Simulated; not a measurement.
Formation energies at 0 K from the unnamed program at the PBEsol level (PAW), against the elements in the same set-up, with no fitted corrections:

| phase | ΔH_f (eV/atom) |
|---|---|
| SnAu5, R32 (Sn on 3a, Au on 6c, Au on 9e) | -0.057 |
| SnAu, NiAs type | -0.194 |

### Question
Is Sn4Au, Ccce (Sn on 16i, Au on 4a) stable against these phases and the elements? Estimate its formation energy too.

### Answer
Its ΔH_f is -0.104 eV/atom. The lowest competing mixture is 0.60 Sn + 0.40 SnAu (fractions of atoms) at -0.078 eV/atom, so it lies 27 meV/atom below it and is stable within this set. The full set behind this holds at least three quarters of the ordered compounds of these elements in the selection from the Crystallography Open Database that was checked; others could change the result.

Standing as an ambient phase not checked: Sn4Au, Ccce (Sn on 16i, Au on 4a); SnAu5, R32 (Sn on 3a, Au on 6c, Au on 9e); SnAu, NiAs type. All cells were relaxed under the symmetry of their starts (and spin orders); stability against distortions was not tested throughout. Scalar-relativistic: spin–orbit coupling is off unless named, which matters more the heavier the elements.

Potentials: the later of the program's two PAW sets.

Formation energies count from the lowest solids of the elements computed at the same level, not from gases.
